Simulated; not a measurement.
## Ga₂As₅ and its competing phases

Method: DFT PBE, scalar-relativistic, plane waves, PAW. All cells share a 420 eV cutoff and Γ-centred k meshes spaced about 0.3 Å⁻¹ or finer (0.25 for metals, 2π included). No spin polarisation.

The zero of energy is the elements' standard structures at the same level; no fitted shifts are applied.

Temperature and zero-point effects are left out. No dispersion correction is applied, so the spacing and binding between layers, chains or molecules are poorly described (Ga2As5 P3m1). The reference form of As is held partly by dispersion forces, which this level lacks.

The competitors are the elements and 2 reference phases of this chemical system (from databases or known types: Ga3As, GaAs), relaxed at the same level; other known phases may be missing.


```cif
data_structure
_symmetry_space_group_name_H-M 'P 1'
_symmetry_Int_Tables_number 1
_cell_length_a 3.9310
_cell_length_b 3.9310
_cell_length_c 25.1442
_cell_angle_alpha 90.000
_cell_angle_beta 90.000
_cell_angle_gamma 120.000
_cell_volume 336.49
loop_
_atom_site_label
_atom_site_type_symbol
_atom_site_fract_x
_atom_site_fract_y
_atom_site_fract_z
_atom_site_occupancy
Ga1 Ga 0.00000 0.00000 0.88069 1
Ga2 Ga 0.33333 0.66667 0.74576 1
Ga3 Ga 0.33333 0.66667 0.14990 1
Ga4 Ga 0.66667 0.33333 0.01525 1
As1 As 0.66667 0.33333 0.54671 1
As2 As 0.33333 0.66667 0.59750 1
As3 As 0.33333 0.66667 0.84585 1
As4 As 0.66667 0.33333 0.70508 1
As5 As 0.00000 0.00000 0.98084 1
As6 As 0.66667 0.33333 0.11557 1
As7 As 0.33333 0.66667 0.25119 1
As8 As 0.00000 0.00000 0.29857 1
As9 As 0.33333 0.66667 0.40828 1
As10 As 0.00000 0.00000 0.45882 1
```

Question: Is it stable, and against what?

Answer: Not stable. Its formation energy is -0.093 eV/atom. The lowest competing mixture at this composition is this:

```csv
phase,space group,source,share of atoms,ΔE_f (eV/atom)
As,-,element,0.4286,-0.0010
GaAs,F-43m (No. 216),COD,0.5714,-0.352
```

The lowest database cell of As (-0.0010) lies slightly below the reference, hence the non-zero entry.

The mixture lies at -0.202 eV/atom, and the candidate lies 109 meV/atom above it (108 meV/atom from unrounded values). The candidate matches no cell in the subsets of the Crystallography Open Database and the Materials Project at hand. It is metastable at best. Phonons aren't part of this comparison. It holds As–As nets (shortest 2.56 Å).
